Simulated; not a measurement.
Input file for the program:

Input:
```yaml
crystal:
  lattice:
    - [3.3773864284, 0.0, 0.0]
    - [0.0, 3.3773864284, 0.0]
    - [0.0, 0.0, 3.3773864284]
  atoms:
    - { symbol: Ta, position: [0.0, 0.0, 0.0] }
    - { symbol: Te, position: [0.5, 0.5, 0.5] }
kpoints:
  mp_grid: { grid: [12, 12, 12] }
  band_path:
    path:
      - [[0.0, 0.0, 0.0], [0.0, 0.5, 0.0], [0.5, 0.5, 0.0], [0.0, 0.0, 0.0], [0.5, 0.5, 0.5], [0.0, 0.5, 0.0]]  # Γ-X-M-Γ-R-X
      - [[0.5, 0.5, 0.5], [0.5, 0.5, 0.0]]  # R-M
    npoints: 18
basis: { xc_grid: 2 }
hamiltonian:
  xc: pbesol
  pseudopotentials: { paw: { folder: ./paw }, kind: paw }
scf:
  n_extra_bands: 8
  convergence: { dr2_threshold: 0.0000000001 }
  occupations: { method: gaussian, width: 0.05 }
checkpoint: { write: metal.run }
output:
  forces: true
  stress: true
  eigenvalues: true
  cutoff_correction: 700 eV
  dos:
    e_range: [-15.0, 12.0]
    de: 0.05
    nscf_kmesh: { grid: [18, 18, 18] }
    projected: { site_lists: { cell: [Ta, Te] } }
```

Output (shortened):

```
Pseudopotential: Ta, paw, valence charge 13
Pseudopotential: Te, paw, valence charge 16
Functional definition: PBEsol
Crystal: 2 atoms, lattice volume = 38.525 Å³
Basis set: ecut = 420 eV, 739 PW (Γ), exchange–correlation on 48×48×48 points (8 copies of the dense FFT grid, shifted against one another)
Bands: 23, of which v1, the nominal top of the filled ones, is band 15 counted from 1 (14 counted from 0)
Symmetry: 48 space group operations
Space group: Pm-3m (ITA 221), of the structure as read, at distance tolerance 3.4e-5 Å
k-points: 84 of 1728
SCF iter   1: F=—  HF=-16709.488667 eV  |F-HF|=—  |Δ(HF+E_count)|=         —  Δρ=5.17e-2  dr2=2.27e0  ethr=3.10e-3  ⟨swp⟩=6.2  Hψ=10658  notcnv=0  defer=2
preconditioner: auto → none
SCF iter   2: F=—  HF=-16709.205193 eV  |F-HF|=—  |Δ(HF+E_count)|=   2.83e-1  Δρ=3.85e-2  dr2=1.33e0  ethr=3.10e-3  ⟨swp⟩=2.0  Hψ=3029  notcnv=0  defer=232
SCF iter   3: F=—  HF=-16708.825239 eV  |F-HF|=—  |Δ(HF+E_count)|=   3.80e-1  Δρ=7.93e-3  dr2=3.97e-2  ethr=3.10e-3  ⟨swp⟩=2.6  Hψ=2705  notcnv=0  defer=232
SCF iter   4: F=—  HF=-16708.814766 eV  |F-HF|=—  |Δ(HF+E_count)|=   1.05e-2  Δρ=1.28e-3  dr2=4.44e-4  ethr=1.37e-4  ⟨swp⟩=2.3  Hψ=3312  notcnv=0  defer=223
SCF iter   5: F=—  HF=-16708.814639 eV  |F-HF|=—  |Δ(HF+E_count)|=   1.27e-4  Δρ=1.52e-4  dr2=9.65e-6  ethr=1.53e-6  ⟨swp⟩=2.0  Hψ=2844  notcnv=0  defer=223
SCF iter   6: F=—  HF=-16708.814632 eV  |F-HF|=—  |Δ(HF+E_count)|=   7.24e-6  Δρ=2.70e-5  dr2=6.39e-8  ethr=3.33e-8  ⟨swp⟩=2.0  Hψ=2406  notcnv=0  defer=223
SCF iter   7: F=—  HF=-16708.814631 eV  |F-HF|=—  |Δ(HF+E_count)|=   1.10e-6  Δρ=2.86e-6  dr2=4.74e-9  ethr=2.20e-10  ⟨swp⟩=2.0  Hψ=2848  notcnv=0  defer=223
SCF iter   8: F=-16708.814631 eV  HF=-16708.814631 eV  |F-HF|=4.37e-11  |Δ(HF+E_count)|=   1.03e-9  Δρ=2.90e-7  dr2=5.34e-11  ethr=1.00e-12  ⟨swp⟩=10.3  Hψ=10873  notcnv=0
SCF 1 converged in 8 iterations: F = -16708.814631 eV  dr2 = 5.34e-11
NSCF: frozen V_eff on 110 k-points
NSCF: frozen V_eff on 220 k-points
SCF converged after 8 iterations
Free energy (F): -16708.814631 eV
Harris-Foulkes:  -16708.814631 eV  (|F-HF|=4.37e-11)
Internal energy: -16708.812450 eV  (E = F + TS)
E sigma→0 (E₀):  -16708.813541 eV
Entropy (-TS):   -0.002181 eV (-1.090 meV/atom)
Estimated correction to a cutoff of 700 eV: -0.002697 eV
Fermi energy:    18.625621 eV
--- Per-component energies (eV) ---
  E_band       = -243.551817
  E_kinetic    = 571.111519
  E_local      = -1647.307621  (includes V_loc(G=0)·N_el)
  E_nonlocal   = 60.301456
  E_hartree    = 807.556234
  E_xc         = -442.253269
  E_vxc        = -338.148704  (∫ρ·V_xc dr)
  E_paw        = -12777.036356  (= ΣΔE_a)
  E_vpaw       = -504.621085  (= ΣTr[D̂ρ^β])
  E_aug_tail   = 0.000189  (compensation charges beyond the density's cutoff)
  E_ewald      = -3281.773127
  E_core_change = 0.588524  (= ΣΔE_core)
  E_smearing   = -0.002181  (= −TS)
  E_closure    =  0.000000  (closes the sum)
  Σ components = -16708.814631   (vs F -16708.814631, Δ=0.00e0)
  [band-id]    e_kinetic+e_local+e_nonlocal+2·e_hartree+e_vxc+e_vpaw+e_augmentation_tail = -243.551777   (vs E_band -243.551817, Δ=4.01e-5)
--- Forces (eV/Å), atoms counted from 1 ---
  atom   1  Ta     0.00000000     0.00000000     0.00000000
  atom   2  Te     0.00000000     0.00000000     0.00000000
  max |Σ_I F_I| component: 0.0 eV/Å
--- Stress (GPa, compression-positive) ---
        0.000884       0.000000       0.000000
        0.000000       0.000884       0.000000
        0.000000       0.000000       0.000884
  P = ⅓ Tr σ = 0.0009 GPa (0.009 kbar)
--- Band table (eV; the first three rows and the last of 84) ---
  k-point 0: bands = ["-49.7418", "-19.2410", "-19.2410", "-19.2097", "-19.2097", "-19.2097", "-16.1788", "-16.1788", "-16.1788", "3.4057", "15.6131", "15.6131", "17.1472", "17.1472", "17.1472", "20.0534", "20.0534", "20.0534", "21.0069", "27.4618", …
  k-point 1: bands = ["-49.7415", "-19.2409", "-19.2387", "-19.2110", "-19.2110", "-19.2096", "-16.1911", "-16.1767", "-16.1767", "3.5008", "15.0815", "15.6601", "16.9779", "16.9779", "17.2222", "20.0655", "20.2840", "20.2840", "21.5879", "26.8782", …
  k-point 2: bands = ["-49.7404", "-19.2406", "-19.2327", "-19.2144", "-19.2144", "-19.2094", "-16.2248", "-16.1710", "-16.1710", "3.7787", "13.8287", "15.7946", "16.5949", "16.5949", "17.6632", "20.0988", "20.8639", "20.8639", "22.6831", "25.7761", …
  k-point 83: bands = ["-49.7252", "-19.2470", "-19.2470", "-19.2470", "-19.1868", "-19.1868", "-16.2836", "-16.2836", "-16.2836", "8.1192", "11.6342", "11.6342", "11.6342", "20.1735", "20.1735", "20.1735", "22.0515", "22.0515", "23.3529", "24.4683", …
```

Cost: very roughly 12 core-seconds on shared cores.

The start of the workflow was typed in or built on a structure type; neither database checked (COD, Materials Project) lists it. Whether it is the stable phase at ambient conditions was not checked. Symmetry was held in the PBEsol relaxation; of distortions, only those at the zone centre were tested. The run is not spin-polarised. With an odd number of electrons in the cell and no spin polarisation, the count alone makes it a metal. Spin–orbit coupling is left out wherever it is not named.

Potentials: the earlier of the program's two PAW sets. The files were generated under PBE; for other functionals the program regenerates the frozen cores, and for LDA and PBEsol the local potential too.

The program is a plane-wave DFT code.
